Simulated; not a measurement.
ZnS:
```
CELL_PARAMETERS angstrom
      0.00000     2.64841     2.64841
      2.64841     0.00000     2.64841
      2.64841     2.64841     0.00000
ATOMIC_POSITIONS crystal
  Zn 0.00000 0.00000 0.00000
  S  0.75000 0.75000 0.75000
```

Tensor components refer to the Cartesian frame of this cell.

Task: Give the high-frequency dielectric tensor and the Born effective charge tensors of the independent atoms from DFPT, LDA (plane waves, PAW).

Result: 
ε∞:
```
6.18  0.00  0.00
0.00  6.18  0.00
0.00  0.00  6.18
```
Z* of atom 1 (Zn), rows: field, columns: displacement, in e:
```
1.90  0.00  0.00
0.00  1.90  0.00
0.00  0.00  1.90
```
Z* of atom 2 (S), rows: field, columns: displacement, in e:
```
-1.90   0.00   0.00
 0.00  -1.90   0.00
 0.00   0.00  -1.90
```

Space group F-43m (zinc blende). Symmetry was held in the LDA relaxation; phonons on a q-mesh show no instability.

Potentials: the earlier of the program's two PAW sets. The files were generated under PBE; for other functionals the program regenerates the frozen cores, and for LDA and PBEsol the local potential too.
